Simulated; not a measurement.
BeCdS₂:
```cif
data_BeCdS2
_chemical_formula_sum 'Cd1 S2 Be1'
_space_group_name_H-M_alt 'P 1'
_space_group_IT_number 1
_cell_length_a 3.71808
_cell_length_b 3.71808
_cell_length_c 6.35581
_cell_angle_alpha 90.000
_cell_angle_beta 90.000
_cell_angle_gamma 120.000
loop_
_space_group_symop_operation_xyz
  'x, y, z'
loop_
_atom_site_label
_atom_site_type_symbol
_atom_site_fract_x
_atom_site_fract_y
_atom_site_fract_z
_atom_site_occupancy
Cd1 Cd 0.33333 0.66667 0.02078 1
S1 S 0.33333 0.66667 0.40979 1
Be1 Be 0.66667 0.33333 0.50771 1
S2 S 0.66667 0.33333 0.83172 1
```

Relaxed with PBEsol.

Q: Give the optical modes at the zone centre with their infrared activity from DFPT, DFT-PBEsol with PAW potentials.

A: Transverse frequencies, without the LO–TO term; a row sums one degenerate level.

| ω (cm⁻¹) | degeneracy | IR ((D/Å)²/amu) | activity | symmetry |
|---|---|---|---|---|
| 84 | 2 | 0.29 | IR | E |
| 252 | 1 | 2.77 | IR | A1 |
| 264 | 2 | 3.45 | IR | E |
| 342 | 1 | 0.09 | IR | A1 |
| 387 | 2 | 22.30 | IR | E |
| 577 | 1 | 14.15 | IR | A1 |

Q: How high does the top mode go among those that the LO–TO term moves?

A: 457 cm⁻¹ for q along x, 457 cm⁻¹ for q along y, 630 cm⁻¹ for q along z.

Space group P3m1. The start of the workflow was typed in or built on a structure type; neither database checked (COD, Materials Project) lists it. Its standing as an ambient phase is unchecked. The PBEsol relaxation kept the symmetry of its start; whether a distortion lowers the energy is not shown. The volume moved by 22 % from the start of the relaxation.

Potentials: the earlier of the program's two PAW sets. The files were generated under PBE; for other functionals the program regenerates the frozen cores, and for LDA and PBEsol the local potential too.
